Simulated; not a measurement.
W2CO2:
```xyz
5
Lattice="2.8798 0.0000 0.0000 -1.4399 2.4940 0.0000 0.0000 0.0000 37.0000" Properties=species:S:1:pos:R:3 pbc="T T F"
O      0.0000     0.0000    15.8735
W      1.4399     0.8313    17.1025
C      0.0000     0.0000    18.5000
W      0.0000     1.6627    19.8975
O      0.0000     0.0000    21.1265
```
Free-standing layer in the xy plane with vacuum along z and no interaction between images.

Relaxed with PBE. Special points in fractions of this cell's reciprocal vectors: Γ (0.000, 0.000, 0.000); M (0.500, 0.000, 0.000); K (0.333, 0.333, 0.000).

Problem. List the band energies nearest the Fermi level at these points for plane-wave PAW PBE with spin–orbit coupling.

Solution. In eV from the Fermi level; about four levels below and three above (degenerate sets whole), none deeper than 8.9 eV; points with the same levels are listed once.

| k | below | above |
|---|---|---|
| Γ | -0.49 -0.49 -0.13 -0.13 | 0.16 0.16 1.30 1.30 |
| M | -1.81 -1.81 -0.10 -0.10 | 2.64 2.64 3.04 3.04 |
| K | -0.84 -0.84 -0.44 -0.44 | 1.98 1.98 2.00 2.00 |

Space group P-3m1 (M2XT2 MXene (hcp sites)-type). The layer was typed in or built on a layer type; whether it exists free-standing was not checked. Symmetry was held in the PBE relaxation; its stability against distortions is not shown here. The run is not spin-polarised. No Hubbard U is applied.

Potentials: the later of the program's two PAW sets.
